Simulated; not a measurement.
Sn3As: balancing the decomposition

All numbers below come from an electronic-structure code, DFT PBE, scalar-relativistic, plane waves, PAW. Settings: cutoff 420 eV, Γ-centred meshes spaced at most about 0.3 Å⁻¹, and about 0.25 Å⁻¹ or finer for metals (2π included), Gaussian smearing. No spin polarisation.

Formation energies are uncorrected and refer to the elements' standard structures at the same level. The references include grey tin.

Temperature and zero-point effects are left out. In Sn3As P6/mmm, Sn4As3 R-3m an odd number of electrons in the primitive cell allows no gap without spin; a larger cell or a magnetic state could open one. The reference form of As is held partly by dispersion forces, which this level lacks.

A trial structure of Sn3As (reached from: random cell; relaxed: space group P6/mmm (No. 191), a = 5.426 Å, c = 5.348 Å) has a formation energy of 0.486 eV/atom. At its composition the lowest mixture among the elements and 4 reference phases computed alike (others may be missing) consists of these:

```tsv
phase	source	ΔE_f (eV/atom)
Sn (solid)	element	0.000
Sn4As3 (R-3m)	COD	-0.074
```

Problem. Write the balanced decomposition and find its energy per atom, per formula unit and per mole of formula units.

Solution. Balancing Sn and As gives 3 Sn3As → 5 Sn + Sn4As3. The left side holds 12 atoms, and the products take 5/12 (Sn) and 7/12 (Sn4As3) of them. The mixture therefore lies at 5/12 × (0.000) + 7/12 × (-0.074) = -0.043 eV/atom. The reaction energy is -0.043 − (0.486) = -0.529 eV/atom. Times 4 atoms that is -2.116 eV per Sn3As, and times 96.485 it is -204 kJ per mole of Sn3As. Decomposition is downhill, so the trial structure is unstable against this mixture.
